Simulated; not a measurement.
Method: PBEsol, scalar-relativistic; no spin polarisation; PAW, 600 eV, Γ-centred 8×8×8 mesh, 0.05 eV Gaussian smearing. The datasets are the program's generated set soft_2.

A compound XAgSi has these computed properties.

```json
{
 "Space group": "P-6m2 (No. 187)",
 "Conventional cell": "a = 4.422 Å, b = 4.422 Å, c = 4.384 Å, α = 90.00°, β = 90.00°, γ = 120.00°",
 "Volume": "24.75 Å³/atom",
 "Band gap": "zero (metallic)",
 "Density of states at the Fermi level": "0.49 states/(eV·atom)",
 "f electrons (orthogonalised atomic orbitals)": "X 0.47",
 "Formation energy from the elements (0 K, uncorrected)": "-0.52 eV/atom",
 "Bulk modulus (Birch–Murnaghan)": "77 GPa",
 "Pressure derivative B0′": "4.6"
}
```

Sites: X on 1a, Ag on 1f, Si on 1d.

**Question.** Which element is X?
A. Fr
B. Ra
C. Pa
D. Ac

**Answer.** D. X is Ac, so the compound is AcAgSi.

The cell came from substitution into a structure type; whether the compound takes it is for experiment to say.

Spin–orbit coupling, which matters for such heavy elements, is left out.

Wall time of the runs with 3 atoms in the input, where recorded: PBEsol fixed-volume relaxation (4 runs), 19 to 21 s each; PBEsol single point, 38 s. They ran on 4 threads (processor not recorded). The times give a sense of scale, and aren't a controlled comparison. The program was a development build.
